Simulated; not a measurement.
Na2O (anti-fluorite, space group No. 225), plane-wave PAW PBEsol. The conduction-band minimum lies at Γ, with 1 equivalent valley. Second derivatives d²E/dk² of the lowest band at one valley (eV·Å²), along Cartesian directions:

```csv
direction,d²E/dk²
[100],23.90
[010],23.90
[001],23.90
[110],23.90
[101],23.90
[011],23.90
```

### Question
Find the principal effective masses, the density-of-states mass and the conductivity mass.

### Answer
Off-diagonal terms follow from H_xy = H[110] − (H_xx + H_yy)/2, and m*/mₑ = 7.620 eV·Å² over each eigenvalue: 0.32, 0.32, 0.32. One valley's DOS mass (m₁m₂m₃)^(1/3) = 0.32, conductivity mass 3/(Σ 1/mᵢ) = 0.32 mₑ.

### Question
What effective density of states Nc follows at 300 K for parabolic valleys?

### Answer
Nc = 2.509e19 × 1 × (0.32)^(3/2) ≈ 4.5e18 cm⁻³.

### Question
With the computed static dielectric constant 7.35 (mean of the diagonal), estimate a hydrogenic donor's binding energy and radius.

### Answer
E = 13.606 eV × 0.32/7.35² ≈ 81 meV; a = 0.529 Å × ε/m* ≈ 12 Å. Semilocal masses tend to be too small where the gap is.

Space group Fm-3m (anti-fluorite). The PBEsol relaxation kept the symmetry of its start; of distortions, only those at the zone centre were tested.

Potentials: the later of the program's two PAW sets.
